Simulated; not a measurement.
Input:

Relaxed BaF₂ (space group Pnma):

```
BaF2
1.0
    6.51816     0.00000     0.00000
    0.00000     3.93165     0.00000
    0.00000     0.00000     7.76065
Ba F
4 8
Direct
  0.24988   0.75000   0.11795
  0.75012   0.25000   0.88205
  0.25012   0.25000   0.61795
  0.74988   0.75000   0.38205
  0.03304   0.25000   0.32950
  0.96696   0.75000   0.67050
  0.46696   0.75000   0.82950
  0.53304   0.25000   0.17050
  0.64153   0.25000   0.56803
  0.35847   0.75000   0.43197
  0.85847   0.75000   0.06803
  0.14153   0.25000   0.93197
```

The atoms are displaced by Q × the pattern below (from a DFPT mode at Γ, largest move 1; Q in Å), at fixed cell.

| atom | x | y | z |
|---|---|---|---|
| Ba1 | 0.000 | 0.081 | 0.000 |
| Ba2 | 0.000 | -0.081 | 0.000 |
| Ba3 | 0.000 | 0.081 | 0.000 |
| Ba4 | 0.000 | -0.081 | 0.000 |
| F5 | 0.000 | -0.016 | 0.000 |
| F6 | 0.000 | 0.016 | 0.000 |
| F7 | 0.000 | -0.016 | 0.000 |
| F8 | 0.000 | 0.016 | 0.000 |
| F9 | 0.000 | 1.000 | 0.000 |
| F10 | 0.000 | -1.000 | 0.000 |
| F11 | 0.000 | 1.000 | 0.000 |
| F12 | 0.000 | -1.000 | 0.000 |

The numbers are results of LDA (plane waves to 420 eV, PAW, scalar-relativistic), not measurements. k mesh 4×7×4 (Γ-centred), Fermi-Dirac smearing 0.05 eV. Energies are smeared free energies. BaF2 was relaxed with its symmetry unable to fall. This structure of BaF2 comes from the Materials Project and wasn't matched to a measured cell, so whether it has been observed is unchecked; the measured ambient cells at hand have space group No. 225. The zero of ΔE is the undisplaced structure.

The scan covers Q from -0.180 to 0.180 Å in 13 points.

Is the energy the same for equal positive and negative displacements?

Even: the same for both signs.

Which space group does the distorted structure have?

P2_1/c (No. 14), lowered from Pnma.

What is the energy change at Q = 0.180 Å?

370 meV/cell.

What harmonic wavenumber does the curvature at Q = 0 give?

277 cm⁻¹.

(A displaced cell: forces are minus the slopes of the energy, force constants its curvatures, and phonons follow from these.)
